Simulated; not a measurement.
Nb$_{5}$Si$_{3}$, in the lowest of the structures calculated here: I4/mcm (No. 140), tI32; a = 6.5486 Å, b = 6.5486 Å, c = 11.8063 Å, α = 90.00°, β = 90.00°, γ = 90.00°; Nb 16l (0.334, 0.166, 0.149); Nb 4c (0.000, 0.000, 0.000); Si 8h (0.129, 0.371, 0.000); Si 4a (0.000, 0.000, 0.250). Computed with PBEsol (plane waves to 420 eV, PAW, scalar-relativistic). Element references, the lowest calculated here: Nb (Im-3m), Si (Fd-3m).

Problem. Give the formation energy of this I4/mcm form of Nb5Si3 from the elements at the level PBEsol.

Solution. -0.73 eV/atom.

Problem. Over what range of chemical potentials is Nb5Si3 stable among the phases calculated here? Give the corners of its window as Δμ = μ − μ(element).

Solution. 
```csv
in equilibrium with,Δμ(Nb) (eV),Δμ(Si) (eV)
Nb,0.0,-2.0
NbSi2,-0.8,-0.6
```

At every corner Σ nΔμ equals the formation energy, about -5.9 eV per formula unit; the corners carry the error of several atoms' energies, a few 0.01 eV.

Static energies, no anion corrections, no zero-point energy. Values are rounded to 0.01 eV/atom. The compounds carry no spin polarisation.
